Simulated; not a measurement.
Values for one crystal, relaxed and computed with an electronic-structure code at the PBEsol level (PAW); other levels are named.

| Item | Result |
|---|---|
| Volume per atom | 19.02 Å³ |
| Band gap | 1.83 eV (direct) |
| Conduction-band minimum | at Γ |
| Electronic dielectric constant ε∞ (DFPT) | 5.67 (xx = yy), 6.44 (zz) |
| Valence-band maximum | at Γ |
| Electron effective mass | 0.17, 0.25, 0.25 mₑ (principal values) |
| Hole effective mass, band 2 of 2 at the edge | 0.22 along x, 1.9 along z (mₑ) |

Q: Pick the material that matches.
A. BeSnN2, R-3m (Sn on 3b, Be on 3a, N on 6c)
B. PbS, zinc blende
C. SiBCN, P3m1 (B on 1b, Si on 1c, C on 1b, N on 1c)
D. BeCdS2, P3m1 (Cd on 1b, S on 1b, Be on 1c, S on 1c)

A: D, BeCdS2, P3m1 (Cd on 1b, S on 1b, Be on 1c, S on 1c)

The start of the workflow was typed in or built on a structure type; neither database checked (COD, Materials Project) lists it. Its standing as an ambient phase is unchecked. The PBEsol relaxation kept the symmetry of its start; its stability against distortions is not shown here. The volume moved by 22 % from the start of the relaxation. Spin–orbit coupling is left out wherever it is not named.

Potentials: the earlier of the program's two PAW sets. The files were generated under PBE; for other functionals the program regenerates the frozen cores, and for LDA and PBEsol the local potential too.
